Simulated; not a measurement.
A plane-wave DFT run (scalar-relativistic PAW potentials unless the input names others): input and command.

```yaml
crystal:
  lattice:
    - [2.1960947226, 3.8037476379, 0.0]
    - [0.035616948, -0.0205634545, 7.2259286429]
    - [6.6423790723, -3.8349793454, 0.047469445]
  atoms:
    - { symbol: Sr, position: [0.0, 0.4826611017, 0.0028051747] }
    - { symbol: Cd, position: [0.5, 0.4938720515, 0.4986565356] }
    - { symbol: Cd, position: [0.5, 0.0080607908, 0.8257667585] }
    - { symbol: Cd, position: [0.0, 0.0100473154, 0.3424138436] }
    - { symbol: Se, position: [0.5, 0.6430834272, 0.8088005147] }
    - { symbol: Se, position: [0.0, 0.6387920354, 0.3545127452] }
    - { symbol: S, position: [0.0, 0.0858008017, 0.0025236649] }
    - { symbol: S, position: [0.5, 0.1336804763, 0.4978540961] }
basis:
  ecutwfc: 420
kpoints:
  mp_grid: { grid: [6, 4, 4] }
hamiltonian:
  xc: pbe
scf:
  max_iter: 75
output:
  forces: true
  eigenvalues: true
  stress: true
```

```bash
dft run input.yaml --threads 1 --pin off --max-ram 2560MiB --backend cpu --events-out ev --progress --plain --runs-dir out
```

Problem. Will this input run?

Solution. The program refuses it, because of no occupation method (scf.occupations: {"method": "gaussian", "width": 0.02} → not typed). With the sound run's settings it is accepted.

Abridged log:
```
Error: YAML parse error: `scf.occupations.method` is required: fixed only where the cell keeps a band gap throughout the run, explicit beside scf.occupations.values (under evaluate: without them), else a smearing such as fermi_dirac (scf.occupations.width is optional; its entry in the input reference gives the default)
```